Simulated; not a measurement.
MoW:
```cif
data_MoW
_chemical_formula_sum 'Mo1 W1'
_space_group_name_H-M_alt 'P 1'
_space_group_IT_number 1
_cell_length_a 3.14198
_cell_length_b 3.14198
_cell_length_c 3.14198
_cell_angle_alpha 90.000
_cell_angle_beta 90.000
_cell_angle_gamma 90.000
loop_
_space_group_symop_operation_xyz
  'x, y, z'
loop_
_atom_site_label
_atom_site_type_symbol
_atom_site_fract_x
_atom_site_fract_y
_atom_site_fract_z
_atom_site_occupancy
Mo1 Mo 0.00000 0.00000 0.00000 1
W1 W 0.50000 0.50000 0.50000 1
```

Relaxed with PBEsol.

Question: Decompose the optical modes at the zone centre into irreducible representations, and say which are infrared and Raman allowed.

Answer: Point group m-3m: Γ_opt = T1u. Infrared: T1u. Raman: none.

Question: Assign frequencies (DFPT, the unnamed program at the PBEsol level (PAW)).

Answer: T1u 186 cm⁻¹.

Space group Pm-3m (CsCl type). The start of the workflow was typed in or built on a structure type; neither database checked (COD, Materials Project) lists it. Whether it is the stable phase at ambient conditions was not checked. Symmetry was held in the PBEsol relaxation; of distortions, only those at the zone centre were tested. No spin polarisation was allowed. As this level gives no gap, phonon frequencies hold no LO–TO term and depend on the k-mesh and smearing (Fermi–Dirac, 0.1 eV here). Spin–orbit coupling is left out wherever it is not named.

Potentials: the earlier of the program's two PAW sets. The files were generated under PBE; for other functionals the program regenerates the frozen cores, and for LDA and PBEsol the local potential too.
